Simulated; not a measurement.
## Strain response of SrMg

All numbers below come from DFT PBEsol, scalar-relativistic, plane waves, PAW. (420 eV cutoff, 10×10×10 k-mesh, Gaussian smearing of 0.10 eV, no spin polarisation)

The relaxed crystal:

```
CELL_PARAMETERS angstrom
4.12874 0.00000 0.00000
0.00000 4.12874 0.00000
0.00000 0.00000 4.12874
ATOMIC_POSITIONS crystal
Sr 0.50000 0.50000 0.50000
Mg 0.00000 0.00000 0.00000
```

Deformation: uniaxial strain along a, with the lengths of b and c and the atoms relaxed and the angles held, all within the symmetry that the strain leaves. Energies are extrapolated to zero smearing.

| strain (%) | ΔE (meV/atom) | a (Å) | b (Å) | c (Å) |
| --- | --- | --- | --- | --- |
| -3.0 | 2.6 | 4.005 | 4.171 | 4.171 |
| -2.0 | 1.2 | 4.046 | 4.158 | 4.158 |
| -1.0 | 0.3 | 4.087 | 4.145 | 4.145 |
| +0.0 | 0.0 | 4.129 | 4.129 | 4.129 |
| +1.0 | 0.2 | 4.170 | 4.118 | 4.118 |
| +2.0 | 1.0 | 4.211 | 4.107 | 4.107 |
| +3.0 | 2.2 | 4.253 | 4.093 | 4.093 |

(1) What stiffness (1/V) d²E/dε² at zero strain does a cubic fit over all points give?

(2) How does the free axis b answer a small strain?

## Answers

(1) A cubic fit gives (1/V) d²E/dε² = 24 GPa at zero strain (Young's modulus along this axis, angles held).

(2) Between the innermost points its strain is -0.32 times the applied one.

Wall times with 2 atoms in the input, where recorded: PBEsol single point, 2.7 s; PBEsol cell relaxation (6 runs), 18 to 32 s each. They ran on one thread (processor not recorded). Launch command of the longest: `dft run input.yaml --threads 1 --pin off --max-ram 1331MiB --backend cpu --events-out ev --progress --plain --runs-dir out`. Each time covers all that its run computed. The program was a development build.
